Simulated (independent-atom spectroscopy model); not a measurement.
**X-ray reflectivity of TiSi₂ / VO₂ / TiN / Si**

Model calculation of the specular X-ray reflectivity by Parratt recursion with Névot-Croce roughness and Henke factors; no beam divergence or background; θ is the grazing angle of incidence, not 2θ. Photon energy 8047.8 eV; layers from the top.

```csv
layer,density (g/cm³),thickness (nm),roughness of its top (nm)
TiSi₂,3.42,8.06,0.89
VO₂,3.89,54.9,0.88
TiN,4.45,7.05,0.47
Si,2.33,substrate,0.58
```

```csv
θ (°),log₁₀ R
0.06,-0.01
0.07,-0.01
0.08,-0.01
0.09,-0.02
0.1,-0.02
0.11,-0.02
0.12,-0.02
0.13,-0.02
0.14,-0.03
0.15,-0.03
0.16,-0.03
0.17,-0.04
0.18,-0.04
0.19,-0.04
0.2,-0.05
0.21,-0.06
0.22,-0.06
0.23,-0.07
0.24,-0.08
0.25,-0.10
0.26,-0.13
0.27,-0.20
0.28,-0.39
0.29,-0.59
0.3,-0.90
0.31,-1.06
0.32,-0.97
0.33,-1.41
0.34,-1.67
0.35,-1.26
0.36,-1.35
0.37,-1.97
0.38,-2.10
0.39,-1.56
0.4,-1.52
0.41,-1.89
0.42,-2.76
0.43,-2.06
0.44,-1.73
0.45,-1.77
```

The reflectivity stays below one half from 0.28° on. Away from its ends the grid shows 4 minima deeper than 0.02 in log₁₀ R, and log₁₀ R is -1.8 at 0.45°.
